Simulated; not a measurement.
NaCNO in space group R3m (No. 160; Na on 3a, C on 3a, N on 3a, O on 3a) under volume change, r²SCAN (plane waves, PAW), shape and atoms relaxed at each volume.

```csv
V (Å³/atom),E − E(relaxed) (meV/atom),P (GPa),gap on the k-mesh (eV)
12.675,[?],[?],[?]
13.093,4.8,1.96,5.07
13.511,1.1,0.89,5.03
13.929,0.0,0.00,4.99
14.346,[?],[?],[?]
14.764,3.8,-1.36,4.91
15.182,8.0,-1.87,4.88
```

Question: Fill in the missing entries.

Answer: 
- 14.346, E − E(relaxed) (meV/atom): 1.0
- 14.346, P (GPa): -0.74
- 14.346, gap on the k-mesh (eV): 4.95
- 12.675, E − E(relaxed) (meV/atom): 11.6
- 12.675, P (GPa): 3.24
- 12.675, gap on the k-mesh (eV): 5.12

Question: What does a third-order Birch–Murnaghan fit give for V₀, B₀ and B′?

Answer: V₀ = 13.93 Å³/atom, B₀ = 27.0 GPa, B′ = 5.1.

Question: How does the gap respond to pressure near equilibrium?

Answer: dE_g/d ln V ≈ -1.3 eV, so dE_g/dP = −(dE_g/d ln V)/B₀ ≈ 49 meV/GPa (for the gap sampled on this mesh).

The workflow started from a Materials Project entry (that database holds measured and hypothetical structures alike); the Crystallography Open Database files this formula in space group No. 160, but the cells were not matched. Its standing as an ambient phase is unchecked. The r²SCAN relaxation kept the symmetry of its start; its stability against distortions is not shown here.

Potentials: the later of the program's two PAW sets.
